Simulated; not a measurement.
Given:

CuCl:
```cif
data_Cl4Cu4
_chemical_formula_sum 'Cu4 Cl4'
_space_group_name_H-M_alt 'F-43m'
_space_group_IT_number 216
_space_group_name_Hall 'F -4 2 3'
_cell_length_a 5.35746
_cell_length_b 5.35746
_cell_length_c 5.35746
_cell_angle_alpha 90.000
_cell_angle_beta 90.000
_cell_angle_gamma 90.000
loop_
_atom_site_label
_atom_site_type_symbol
_atom_site_symmetry_multiplicity
_atom_site_Wyckoff_symbol
_atom_site_fract_x
_atom_site_fract_y
_atom_site_fract_z
_atom_site_occupancy
Cu1 Cu 4 a 0.00000 0.00000 0.00000 1
Cl1 Cl 4 c 0.25000 0.25000 0.25000 1
```
(The calculation used a cell of 2 atoms; values per cell refer to that cell.)

This is the r²SCAN-relaxed structure.

All from r²SCAN in a plane-wave PAW code, unless another level is named. Give the electron effective mass.

0.27 mₑ (isotropic).

And the hole effective mass, band 2 of 3 at the edge?

1.5 along [100], 1.5 along [110], 3.0 along [111] (mₑ).

Give the weight of the conduction-edge state by species (Voronoi cells).

Cu 62 %, Cl 38 %.

The cell was relaxed with r²SCAN under the symmetry of its start; phonons on a q-mesh show no instability. No spin polarisation was allowed.

Potentials: the later of the program's two PAW sets.

Edges and masses are those of Kohn–Sham bands, whose gap is no quasiparticle gap.
